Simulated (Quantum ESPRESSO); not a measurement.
## Quadrupole interaction in Cs2NaLaCl6 (changed cell)

```xyz
10
Lattice="0.0000 5.6353 5.4680 5.6353 0.0000 5.4680 5.6353 5.6353 0.0000" Properties=species:S:1:pos:R:3 pbc="T T T"
Cs     8.4530     8.4530     8.2019
Cs     2.8177     2.8177     2.7340
Na     5.6353     5.6353     5.4680
La     0.0000     0.0000     0.0000
Cl     2.7893     5.6353     5.4680
Cl     8.4814     5.6353     5.4680
Cl     5.6353     2.7893     5.4680
Cl     5.6353     8.4814     5.4680
Cl     5.6353     5.6353     2.7581
Cl     5.6353     5.6353     8.1779
```
The cell was made here from a computed Materials Project entry: strained by -2 % along the cube axis and by +1 % across it, atoms relaxed (PBE without dispersion, pw.x of a modified build of Quantum ESPRESSO, symmetry kept). The parent is Cs2NaLaCl6 in Fm-3m; whether this form has been observed was not checked. Stability against distortions was not tested. The run has no spin polarisation.

Principal values are ordered |Vxx| ≤ |Vyy| ≤ |Vzz|, η = (Vxx − Vyy)/Vzz, and C_Q = eQVzz/h is given by its size. Cores are frozen. Against all-electron runs on small test molecules, this scheme's |Vzz| missed by −3 to −9 % on Cl. Na, La had no test against all-electron runs. Spin–orbit coupling is left out, a limit on La. Static lattice: thermal averaging is not included.

Quadrupole moments taken as inputs (sizes, barn, from the tables of PySCF and pymatgen): ¹³³Cs 0.00343, ²³Na 0.104, ¹³⁹La 0.2, ³⁵Cl 0.0817.

Task: What do the calculations give at each independent site (field gradients by a PBE PAW density (pw.x of Quantum ESPRESSO, JTH datasets) with the all-electron reconstruction of Petrilli and co-workers, 30 Ha, k-mesh 4×4×4 through Γ)?

Result: 
```csv
site,site symmetry,Vzz (a.u.),η_Q,∣C_Q∣ (MHz)
"Cs (atoms 1, 2)",-4m2,under 0.02,–,under 0.016 (¹³³Cs)
Na (atom 3),4/mmm,-0.046,0.00,1.13 (²³Na)
La (atom 4),4/mmm,-0.198,0.00,9.30 (¹³⁹La)
"Cl1 (atoms 5, 6, 7, 8)",m2m,0.235,0.17,4.50 (³⁵Cl)
"Cl2 (atoms 9, 10)",4mm,0.216,0.00,4.15 (³⁵Cl)
```
